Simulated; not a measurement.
Notes on K$_{2}$PbO$_{2}$

```xyz
5
Lattice="0.0000 3.8642 0.0000 3.8642 0.0000 0.0000 1.9321 1.9321 -7.5250" Properties=species:S:1:pos:R:3 pbc="T T T"
K     1.9321    1.9321   -2.6338
K     3.8642    3.8642   -4.8913
O     1.9321    1.9321   -5.3127
O     3.8642    3.8642   -2.2124
Pb    0.0000    0.0000    0.0000
```

Method: PBE, no spin polarisation; PAW, plane waves to 420 eV, 9×9×9 Γ-centred mesh, cold occupations (width 0.1671 eV), atoms fixed.

Formation energy: -0.91 eV an atom against the elements' usual phases (free molecules for gases, crystals otherwise, with no correction for O₂ or N₂), so it is bound against them; other compounds may still compete. Relaxing would lower it.
Charges: Bader charges in e: K +0.79, Pb +0.70, O -1.14. In the mean K gives up most and O takes most.
Forces: The largest is on O3 (and as large on other atoms): 0.44 eV/Å, components (0.00, 0.00, -0.44). It makes 0° with the line to a nearest neighbour, Pb5 at 2.21 Å, pointing towards it.
Electronic structure: It is a metal, with about 3.2 states/eV a cell as the mean within 0.25 eV of the Fermi level, mostly O p (69 %) and Pb p (17 %).
Stress: The pressure is 0.4 GPa (compression positive), so with the atoms held at these fractions the cell is close to zero pressure.

Origin: a known structure type with other elements, at an estimated volume, so it need not be a known compound. Caveats: many states at the Fermi level without spin polarisation, so a magnetic state may lie lower; wide smearing.

The run behind this (5 atoms in its input) needed 30 s of wall time on one thread (processor not recorded). The program was a development build.
